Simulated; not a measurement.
Values for one crystal, relaxed and computed with plane-wave PAW LDA; other levels are named.

| Property | Value |
|---|---|
| Volume per atom | 15.37 Å³ |
| Electronic character | metallic (no gap) |
| Poisson's ratio | 0.26 |
| Bulk modulus (Birch–Murnaghan fit) | 1050 kbar |
| Hill bulk and shear moduli | 105 and 60.5 GPa |
| Debye temperature from the elastic constants | 503 K |
| Elastic constants (relaxed ions, GPa) | C11 = 221, C12 = 22.1, C13 = 70.6, C33 = 178, C44 = 56.1, C66 = 47.7 |

**Question.** Pick the material that matches.
A) AlRh, CsCl type
B) AlCu3, Cu3Au type
C) AlNi, CsCl type
D) Al2Cu, P4/mmm (Al on 2e, Cu on 1a)

**Answer.** D, Al2Cu, P4/mmm (Al on 2e, Cu on 1a)

The first step of the workflow began from a Materials Project structure, measured or hypothetical; the Crystallography Open Database copy checked does not list it. It is not the phase usual at ambient conditions (space group No. 140). The cell was relaxed with LDA under the symmetry of its start; its stability against distortions is not shown here. No spin polarisation was allowed. As this level gives no gap, shear constants depend on the k-mesh and smearing (Fermi–Dirac, 0.1 eV here).

Potentials: the later of the program's two PAW sets.
